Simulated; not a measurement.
Unnamed-code input:

Unnamed-code input:
```yaml
crystal:
  lattice:
    - [3.6692792752, 0.0, 0.0]
    - [-1.8346396376, 3.1776890659, 0.0]
    - [0.0, 0.0, 5.8075401137]
  atoms:
    - { symbol: Sn, position: [0.0, 0.0, 0.0] }
    - { symbol: S, position: [0.3333333333, 0.6666666667, 0.2545497795] }
    - { symbol: S, position: [0.6666666667, 0.3333333333, 0.7454502205] }
kpoints:
  mp_grid: { grid: [9, 9, 5] }
  band_path:
    path:
      - [[0.0, 0.0, 0.0], [0.5, 0.0, 0.0], [0.3333333333, 0.3333333333, 0.0], [0.0, 0.0, 0.0], [0.0, 0.0, 0.5], [0.5, 0.0, 0.5], [0.3333333333, 0.3333333333, 0.5], [0.0, 0.0, 0.5]]  # Γ-M-K-Γ-A-L-H-A
      - [[0.5, 0.0, 0.5], [0.5, 0.0, 0.0]]  # L-M
      - [[0.3333333333, 0.3333333333, 0.5], [0.3333333333, 0.3333333333, 0.0]]  # H-K
      - [VBM, CBM]
    npoints: 12
basis: { xc_grid: 2 }
hamiltonian:
  xc: pbe
  dispersion: d3bj
  pseudopotentials: { kind: paw }
scf:
  n_extra_bands: 8
  convergence: { dr2_threshold: 0.0000000001 }
  occupations: { method: fixed }
checkpoint: { write: static.run }
output:
  forces: true
  stress: true
  eigenvalues: true
  cutoff_correction: 700 eV
  dos:
    e_range: [-15.0, 12.0]
    de: 0.05
    nscf_kmesh: { grid: [13, 13, 7] }
    projected: { site_lists: { cell: [S, Sn] } }
```

Output (shortened):

```
Pseudopotentials: kind: paw
Pseudopotential: Sn, paw, valence charge 14
Pseudopotential: S, paw, valence charge 6
Functional definition: PBE
Crystal: 3 atoms, lattice volume = 67.715 Å³
Basis set: ecut = 420 eV, 1315 PW (Γ), exchange–correlation on 50×50×80 points (8 copies of the dense FFT grid, shifted against one another)
Bands: 21, of which v1, the nominal top of the filled ones, is band 13 counted from 1 (12 counted from 0)
Symmetry: 12 space group operations
Space group: P-3m1 (ITA 164), of the structure as read, at distance tolerance 4.1e-5 Å
k-points: 50 of 405
Initial wavefunctions: pseudopotential atomic-orbital guess
Eigensolver: davidson
Functional: x = pbe(κ = 0.804, μ = 0.2195149727645171), c = pbe(β = 0.06672455060314922)
SCF iter   1: F=—  HF=-7830.400207 eV  |F-HF|=—  |Δ(HF+E_count)|=         —  Δρ=1.13e-3  dr2=5.52e-4  ethr=1.77e-3  ⟨swp⟩=5.0  Hψ=4571  notcnv=0  defer=293
all-band conjugate gradients solve this SCF's bands
preconditioner: auto → Resta (q_TF=auto, 2.326 Å⁻¹)
SCF iter   2: F=—  HF=-7830.399560 eV  |F-HF|=—  |Δ(HF+E_count)|=   6.47e-4  Δρ=6.05e-4  dr2=2.35e-4  ethr=2.12e-6  ⟨swp⟩=2.0  Hψ=2204  notcnv=0  defer=297
SCF iter   3: F=—  HF=-7830.399737 eV  |F-HF|=—  |Δ(HF+E_count)|=   1.77e-4  Δρ=3.96e-4  dr2=8.06e-5  ethr=9.06e-7  ⟨swp⟩=2.0  Hψ=1652  notcnv=0  defer=297
SCF iter   4: F=—  HF=-7830.399747 eV  |F-HF|=—  |Δ(HF+E_count)|=   9.69e-6  Δρ=1.57e-4  dr2=1.29e-5  ethr=3.10e-7  ⟨swp⟩=2.2  Hψ=1219  notcnv=0  defer=291
SCF iter   5: F=—  HF=-7830.399741 eV  |F-HF|=—  |Δ(HF+E_count)|=   5.72e-6  Δρ=2.42e-5  dr2=8.79e-7  ethr=4.96e-8  ⟨swp⟩=2.0  Hψ=1549  notcnv=0  defer=156
SCF iter   6: F=—  HF=-7830.399742 eV  |F-HF|=—  |Δ(HF+E_count)|=   2.70e-7  Δρ=9.02e-6  dr2=5.30e-8  ethr=3.38e-9  ⟨swp⟩=2.0  Hψ=1098  notcnv=0  defer=151
SCF iter   7: F=—  HF=-7830.399742 eV  |F-HF|=—  |Δ(HF+E_count)|=   1.09e-8  Δρ=3.16e-6  dr2=6.62e-9  ethr=2.04e-10  ⟨swp⟩=2.0  Hψ=1524  notcnv=0  defer=151
SCF iter   8: F=—  HF=-7830.399742 eV  |F-HF|=—  |Δ(HF+E_count)|=   1.91e-9  Δρ=5.69e-7  dr2=2.33e-10  ethr=2.54e-11  ⟨swp⟩=2.0  Hψ=1546  notcnv=0  defer=151
SCF iter   9: F=-7830.399742 eV  HF=-7830.399742 eV  |F-HF|=1.82e-12  |Δ(HF+E_count)|=  7.55e-11  Δρ=4.15e-8  dr2=1.04e-12  ethr=1.00e-12  ⟨swp⟩=11.0  Hψ=6350  notcnv=0
SCF 1 converged in 9 iterations: F = -7830.399742 eV  dr2 = 1.04e-12
NSCF: frozen V_eff on 34 k-points
NSCF: frozen V_eff on 34 k-points
NSCF: frozen V_eff on 34 k-points
NSCF: frozen V_eff on 34 k-points
NSCF: frozen V_eff on 33 k-points
NSCF: frozen V_eff on 4 k-points
NSCF: frozen V_eff on 24 k-points
NSCF: frozen V_eff on 5 k-points
NSCF: frozen V_eff on 24 k-points
NSCF: frozen V_eff on 21 k-points
NSCF: frozen V_eff on 25 k-points
NSCF: frozen V_eff on 14 k-points
NSCF: frozen V_eff on 30 k-points
NSCF: frozen V_eff on 25 k-points
NSCF: frozen V_eff on 8 k-points
NSCF: frozen V_eff on 3 k-points
NSCF: frozen V_eff on 3 k-points
NSCF: frozen V_eff on 124 k-points
NSCF: frozen V_eff on 126 k-points
SCF converged after 9 iterations
Free energy (F): -7830.399742 eV
Harris-Foulkes:  -7830.399742 eV  (|F-HF|=1.82e-12)
Internal energy: -7830.399742 eV  (E = F + TS)
E sigma→0 (E₀):  -7830.399742 eV
Estimated correction to a cutoff of 700 eV: -0.003245 eV
Fermi energy:    6.675917 eV
--- Per-component energies (eV) ---
  E_band       = -117.110891
  E_kinetic    = 400.578069
  E_local      = -1542.468198  (includes V_loc(G=0)·N_el)
  E_nonlocal   = 27.023415
  E_hartree    = 820.726662
  E_xc         = -574.775971
  E_vxc        = -268.844438  (∫ρ·V_xc dr)
  E_paw        = -5343.180677  (= ΣΔE_a)
  E_vpaw       = -374.853080  (= ΣTr[D̂ρ^β])
  E_aug_tail   = 0.000003  (compensation charges beyond the density's cutoff)
  E_ewald      = -1617.318539
  E_disp       = -0.984505  (pairwise vdW)
  E_smearing   =  0.000000  (= −TS)
  E_closure    =  0.000000  (closes the sum)
  Σ components = -7830.399742   (vs F -7830.399742, Δ=0.00e0)
  [band-id]    e_kinetic+e_local+e_nonlocal+2·e_hartree+e_vxc+e_vpaw+e_augmentation_tail = -117.110906   (vs E_band -117.110891, Δ=-1.46e-5)
--- Forces (eV/Å), atoms counted from 1 ---
  atom   1  Sn     0.00000000     0.00000000     0.00000000
  atom   2  S      0.00000000     0.00000000     0.00008731
  atom   3  S      0.00000000     0.00000000    -0.00008731
  max |Σ_I F_I| component: 0.0 eV/Å
--- Stress (GPa, compression-positive) ---
        0.003826       0.000000       0.000000
        0.000000       0.003826       0.000000
        0.000000       0.000000      -0.005720
  P = ⅓ Tr σ = 0.0006 GPa (0.006 kbar)
  The stress holds the Pulay correction. Without it, at fixed plane waves, as pw.x and ABINIT print it: P = -0.0417 GPa
  The stress includes an estimate of the error left by incomplete SCF convergence (largest component 0.0000 GPa).
--- Band table (eV; the first three rows and the last of 50) ---
  k-point 0: bands = ["-14.3674", "-14.3674", "-14.3274", "-14.3018", "-14.3018", "-7.1519", "-5.0997", "0.8992", "5.9350", "5.9350", "6.1731", "6.1731", "6.6759", "8.3779", "10.1797", "11.9696", "11.9696", "15.5816", "16.0594", "16.0594", "17.2493"]
  k-point 1: bands = ["-14.3674", "-14.3674", "-14.3274", "-14.3019", "-14.3019", "-7.0889", "-5.2443", "1.2301", "5.8863", "5.8863", "5.9001", "6.2423", "6.2423", "8.9409", "10.2112", "11.8604", "11.8604", "15.5313", "15.7915", "15.7915", "16.7331"]
  k-point 2: bands = ["-14.3674", "-14.3674", "-14.3272", "-14.3019", "-14.3019", "-6.9675", "-5.4882", "1.9067", "4.8339", "5.8346", "5.8346", "6.3282", "6.3282", "9.5284", "10.2516", "11.6953", "11.6953", "15.2394", "15.4720", "15.4720", "16.5864"]
  k-point 49: bands = ["-14.3881", "-14.3881", "-14.3021", "-14.3021", "-14.2786", "-4.7185", "-4.7185", "-0.4639", "2.5664", "2.5664", "3.0572", "6.1876", "6.1876", "9.4700", "12.0156", "12.0156", "13.6175", "15.0148", "16.1267", "16.1267", "16.5191"]
  band table: 21 of 21 bands, residual norms ≤ 1.0e-3 eV
```

Cost: around 40 core-seconds (rough) on shared cores.

The cell was relaxed with PBE+D3(BJ) under the symmetry of its start; of distortions, only those at the zone centre were tested. Scalar-relativistic: spin–orbit coupling is off unless named, which matters more the heavier the elements.

Potentials: the later of the program's two PAW sets.

The unnamed code is a plane-wave DFT program.
